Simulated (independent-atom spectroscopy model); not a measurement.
## Nd₂MgNi₂: photoelectron survey

Material: Nd₂MgNi₂, density 6.609 g/cm³ (from a DFT-relaxed cell). Simulated survey. Each area is atoms × Dirac-Hartree-Slater cross section × dipole angular factor (unpolarised light) × TPP-2M mean free path, with flat transmission and tabulated elemental binding energies, so there are no chemical shifts. The TPP-2M gap parameter is set to 0, which shortens the paths if the solid is an insulator. Listed are full shells bound by more than 14 eV, with kinetic energy above 150 eV and area above 1 % of the strongest (a doublet is listed only if both partners pass the cuts on binding and kinetic energy, and then whole if its stronger partner passes 1 %); Auger lines and the 2s levels of N, O and F are left out, and shallow levels are bands in real solids.

Input settings:

```yaml
task: "xps"
elements: ["Nd", "Mg", "Ni"]
counts: [2, 1, 2]
density: 6.609   # g/cm^3
photon_energy: 1253.6   # eV
source_analyser_angle: 60   # deg
valence_electrons: 40
tpp_gap_parameter: 0.0   # eV
```

Conditions: photon energy 1253.6 eV, 60° between source and analyser.

```csv
binding energy (eV),assignment,relative intensity
21.1,Nd 5p,5.3
37.5,Nd 5s,1.8
49.3,Mg 2p,1.5
66.2,Ni 3p3/2,11.8
68.0,Ni 3p1/2,6.1
88.6,Mg 2s,2.3
110.8,Ni 3s,6.6
120.5,Nd 4d,60.6
224.6,Nd 4p3/2,21.4
243.3,Nd 4p1/2,9.8
319.2,Nd 4s,8.2
852.7,Ni 2p3/2,54.1
870.0,Ni 2p1/2,27.0
980.4,Nd 3d5/2,100.0
1003.3,Nd 3d3/2,65.0
1008.6,Ni 2s,12.8
```
